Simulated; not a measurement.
Property card for two-dimensional C$_{4}$H

C4H:
```
C4H
1.0
    2.52783     0.00000     0.00000
   -1.26392     2.18917     0.00000
    0.00000     0.00000    44.00000
C H
8 2
Direct
  0.33333   0.66667   0.42435
  0.66667   0.33333   0.43543
  0.66667   0.33333   0.47073
  0.00000   0.00000   0.48242
  0.00000   0.00000   0.51758
  0.33333   0.66667   0.52927
  0.33333   0.66667   0.56457
  0.66667   0.33333   0.57565
  0.33333   0.66667   0.39914
  0.66667   0.33333   0.60086
```
Free-standing layer in the xy plane with vacuum along z and no interaction between images.

Method: PBE in a plane-wave PAW code. Lattice and atoms are relaxed at this level; other levels are named.

Structure:

* **In-plane lattice**: a = 2.528 Å
* **Distance between the outermost nuclei**: 8.88 Å

Electronic structure:

- Band gap: 2.79 eV (direct)
- Valence-band maximum: at Γ
- Conduction-band minimum: at Γ
- Ionisation potential (Kohn–Sham): 3.69 eV
- Electron affinity (Kohn–Sham): 0.89 eV
- Electron effective mass, in the valley at Γ: 1.2 mₑ

Space group P-3m1 (diamond (111) sheet of 4 bilayers). The layer was typed in or built on a layer type; whether it exists free-standing was not checked. The PBE relaxation kept the symmetry of its start; its stability against distortions is not shown here.

Potentials: the later of the program's two PAW sets.
